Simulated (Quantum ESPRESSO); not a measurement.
Field gradients of KCdF₃ from PBE PAW (JTH datasets; density from pw.x of a modified build of Quantum ESPRESSO, gradients reconstructed from it by a script). The input of pw.x:

```
&CONTROL
  calculation = 'scf'
  prefix = 'x'
  pseudo_dir = './pseudo'
  outdir = './out'
  tprnfor = .true.
/
&SYSTEM
  ibrav = 0
  nat = 5
  ntyp = 3
  ecutwfc = 45
  ecutrho = 180
  occupations = 'fixed'
  nbnd = 25
/
&ELECTRONS
  conv_thr = 1e-11
/
ATOMIC_SPECIES
K 39.098 K.GGA_PBE-JTH.UPF
Cd 112.414 Cd.GGA_PBE-JTH.UPF
F 18.998 F.GGA_PBE-JTH.UPF
CELL_PARAMETERS angstrom
    4.425910900000     0.000000000000     0.000000000000
    0.000000000000     4.425910900000     0.000000000000
    0.000000000000     0.000000000000     4.294448200000
ATOMIC_POSITIONS crystal
K      0.000000000000     0.000000000000     0.000000000000
Cd     0.500000000000     0.500000000000     0.500000000000
F      0.000000000000     0.500000000000     0.500000000000
F      0.500000000000     0.000000000000     0.500000000000
F      0.500000000000     0.500000000000     0.000000000000
K_POINTS automatic
5 5 5 0 0 0
```
The cell was made here from a computed Materials Project entry: strained by -2 % along the cube axis and by +1 % across it, atoms relaxed (PBE without dispersion, pw.x of Quantum ESPRESSO, symmetry kept). The parent is KCdF3 in Pm-3m; whether this form has been observed was not checked. Stability against distortions was not tested.

Vzz is the sum of three terms, each taken along its main axis: the smooth valence density, the ions (nucleus and frozen core) with the augmentation charges of all other spheres, and the all-electron minus smooth density in the atom's own sphere. The split hangs on the datasets.  Cores are frozen. Against all-electron runs on small test molecules, this scheme's |Vzz| missed by −6 to +4 % (−29 % in KF) on F. Cd had no test against all-electron runs.

```csv
site,smooth valence density,ions and other spheres,own sphere,Vzz (a.u.)
Cd (atom 2),-0.023,0.034,___,___
"F1 (atoms 3, 4)",-0.187,0.337,___,___
F2 (atom 5),-0.211,0.380,___,___
```

**Question.** Complete the blanks.

**Answer.** 
- Cd (atom 2), own sphere: -0.319
- Cd (atom 2), Vzz (a.u.): -0.308
- F1 (atoms 3, 4), own sphere: 0.683
- F1 (atoms 3, 4), Vzz (a.u.): 0.833
- F2 (atom 5), own sphere: 0.755
- F2 (atom 5), Vzz (a.u.): 0.924
